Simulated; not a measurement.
Data:

SnGe3:
```xyz
4
Lattice="4.1663 0.0000 0.0000 0.0000 4.1663 0.0000 0.0000 0.0000 5.9194" Properties=species:S:1:pos:R:3 pbc="T T T"
Ge     2.0832     0.0000     4.5446
Ge     0.0000     0.0000     0.0000
Ge     0.0000     2.0832     1.3749
Sn     2.0832     2.0832     2.9597
```

This is the PBEsol-relaxed structure.

### Question
All from PBEsol in a plane-wave PAW code, unless another level is named. Give the electronic character.

### Answer
metallic (no gap).

### Question
And the formation energy from the elements (no fitted shifts)?

### Answer
0.050 eV/atom.

### Question
What about the density of states at the Fermi level?

### Answer
0.04 states/eV per atom (mean over ±0.08 eV).

Space group P-4m2. The start of the workflow was typed in or built on a structure type; neither database checked (COD, Materials Project) lists it. Whether it is the stable phase at ambient conditions was not checked. The PBEsol relaxation kept the symmetry of its start; of distortions, only those at the zone centre were tested. The references are the lowest solids computed at this level, not always the standard phases. Spin–orbit coupling is left out wherever it is not named.

Potentials: the earlier of the program's two PAW sets. The files were generated under PBE; for other functionals the program regenerates the frozen cores, and for LDA and PBEsol the local potential too.
